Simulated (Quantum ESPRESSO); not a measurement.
**How field gradients follow strain in SiGe (P6₃mc)**

```yaml
crystal:
  lattice:
    - [3.90445, 0.00000, 0.00000]
    - [-1.95223, 3.38135, 0.00000]
    - [0.00000, 0.00000, 6.45078]
  atoms:
    - { symbol: Si, position: [0.66667, 0.33333, 0.87461] }
    - { symbol: Si, position: [0.33333, 0.66667, 0.37461] }
    - { symbol: Ge, position: [0.66667, 0.33333, 0.50039] }
    - { symbol: Ge, position: [0.33333, 0.66667, 0.00039] }
```
The cell comes from the Materials Project (a computed structure). It is SiGe in P6₃mc; whether this form has been observed was not checked. Stability against distortions was not tested.

The last row's change in full: strained by +2 % along the unique axis and by -1 % across it, fractional positions kept; the other rows go along the same path.

Method: field gradients by a PBE PAW density (pw.x of a modified build of Quantum ESPRESSO, JTH datasets) with the all-electron reconstruction of Petrilli and co-workers, 20 Ha, k-mesh 7×7×4 through Γ. Values are those of the named site's first atom. Cores are frozen. Against all-electron runs on small test molecules, this scheme's |Vzz| missed by −6 % on Si. Ge had no test against all-electron runs.

Unchanged cell: Vzz Si (a.u.) = 0.045, Vzz Ge (a.u.) = 0.116.

Problem. How do these values move along the path (axial strain (%): +1, +2)?

Solution. 
| axial strain (%) | Vzz Si (a.u.) | Vzz Ge (a.u.) |
|---|---|---|
| 0 | 0.045 | 0.116 |
| +1 | 0.083 | 0.221 |
| +2 | 0.121 | 0.324 |
